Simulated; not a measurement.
# CeP₅

The computed numbers are results of r²SCAN, scalar-relativistic (no spin polarisation) in a plane-wave PAW code at 500 eV, Γ-centred 6×4×6 mesh, 0.05 eV Gaussian smearing. The datasets are the program's generated set soft_2.

```yaml
crystal:
  lattice:
    - [4.73640, 0.00000, -0.11465]
    - [0.00000, 9.53901, 0.00000]
    - [-1.43850, 0.00000, 5.31423]
  atoms:
    - { symbol: Ce, position: [0.43916, 0.25000, 0.11515] }
    - { symbol: Ce, position: [0.56084, 0.75000, 0.88485] }
    - { symbol: P, position: [0.86946, 0.09245, 0.52641] }
    - { symbol: P, position: [0.13054, 0.59245, 0.47359] }
    - { symbol: P, position: [0.13054, 0.90755, 0.47359] }
    - { symbol: P, position: [0.86946, 0.40755, 0.52641] }
    - { symbol: P, position: [0.78923, 0.04829, 0.89172] }
    - { symbol: P, position: [0.21077, 0.54829, 0.10828] }
    - { symbol: P, position: [0.21077, 0.95171, 0.10828] }
    - { symbol: P, position: [0.78923, 0.45171, 0.89172] }
    - { symbol: P, position: [0.22067, 0.25000, 0.56402] }
    - { symbol: P, position: [0.77933, 0.75000, 0.43598] }
```

The chain of runs began from a cell as deposited in COD, expanded in volume.

The cell has space group P2_1/m (read at 0.01 Å). In it the stress is 0.01, 0.02, 0.00, 0.00, 0.01, 0.00 GPa and the largest force component 0.003 eV/Å. Each change below starts from this cell, without further relaxation. Stress is in GPa, positive in compression, in the order xx, yy, zz, yz, xz, xy; energies are counted from the cell above and are free energies with the smearing's entropy, which match forces and stress in a metal.

What happens when atom 4 (P) is moved by 0.05 Å along x?

The energy changes by 14.3 meV per cell, and the force on it along the shift is -0.561 eV/Å (−F/u = 11.23 eV/Å²). Stress: -0.37, -0.13, 0.06, 0.07, -0.09, 0.03.
```
atom  Fx (eV/Å)      Fy      Fz
 Ce1      0.012   0.009  -0.001
 Ce2      0.036   0.020  -0.001
  P3      0.028  -0.003  -0.004
  P4     -0.561   0.003   0.083
  P5     -0.043   0.002  -0.002
  P6      0.180   0.149  -0.004
  P7      0.008   0.005  -0.002
  P8      0.116  -0.022  -0.152
  P9      0.000   0.002   0.010
 P10      0.011   0.003   0.013
 P11     -0.036  -0.018   0.008
 P12      0.250  -0.151   0.051
```
In a harmonic crystal the energy would rise by −½F·u = ½ × 11.23 × 0.05² eV = 14.0 meV, which matches.

What stress follows from an engineering strain of 2 % in xx, atoms carried along?

-2.93, -0.96, -1.04, 0.00, 0.44, 0.00 GPa; the energy changes by 43.9 meV per cell.
```
atom  Fx (eV/Å)      Fy      Fz
 Ce1      0.062   0.000   0.034
 Ce2     -0.062   0.000  -0.034
  P3      0.227   0.028   0.040
  P4     -0.227   0.028  -0.040
  P5     -0.227  -0.028  -0.040
  P6      0.227  -0.028   0.040
  P7      0.229  -0.103  -0.014
  P8     -0.229  -0.103   0.014
  P9     -0.229   0.103   0.014
 P10      0.229   0.103  -0.014
 P11     -0.353   0.000  -0.006
 P12      0.353   0.000   0.006
```
The change of the stress over the strain gives a clamped-atom stiffness of about 147 GPa for this component, a secant value that lies under the elastic constant in tension and over it in compression, by several per cent for each per cent of strain.
In a harmonic crystal the energy would rise by V(½Cε² − σ₀ε), with σ₀ the stress of the unstrained cell, = 43.4 meV, which matches.

All atoms and the cell are disturbed at random:
```
CELL_PARAMETERS angstrom
4.81596 -0.07052 -0.18414
-0.14244 9.51002 -0.01730
-1.54005 0.01184 5.33803
ATOMIC_POSITIONS crystal
Ce 0.44248 0.25008 0.10909
Ce 0.56152 0.74998 0.89360
P 0.87395 0.09540 0.53443
P 0.12806 0.59201 0.46997
P 0.13098 0.90587 0.46244
P 0.86484 0.40634 0.52110
P 0.78369 0.04760 0.89116
P 0.20583 0.55132 0.10428
P 0.20575 0.95428 0.10628
P 0.80060 0.45324 0.89409
P 0.21598 0.24555 0.56865
P 0.78633 0.74834 0.44491
```
Give the energy change, the stress and the forces.

305.7 meV per cell; stress -1.21, 0.52, -0.71, 0.38, 2.38, 3.34 GPa.
```
atom  Fx (eV/Å)      Fy      Fz
 Ce1     -0.200  -0.060   0.443
 Ce2      0.075   0.099  -0.315
  P3     -0.514  -1.141  -0.549
  P4      0.049   0.158   0.047
  P5     -0.231   0.524   0.792
  P6      0.317  -0.218   0.448
  P7      0.290   0.071  -0.145
  P8      0.550   0.253   0.661
  P9     -0.103  -0.103  -0.079
 P10     -0.688  -0.456  -0.804
 P11      0.549   1.164  -0.378
 P12     -0.094  -0.292  -0.123
```

For elements this heavy, spin–orbit coupling would shift levels and gaps; it isn't included here. Spin polarisation wasn't allowed in this run, so with an open shell this may not be the ground state.

Timing: 3 of the runs behind this (r2SCAN single point; inputs of 12 atoms) took 63 s to 2.7 min of wall time each, on 4 threads of Arm Neoverse V2. Launch command: `dft run input.yaml --threads 4 --pin off --max-ram 8192MiB --backend cpu --events-out ev --progress --plain --runs-dir out`. The hosts were shared with other jobs. The program was a development build.
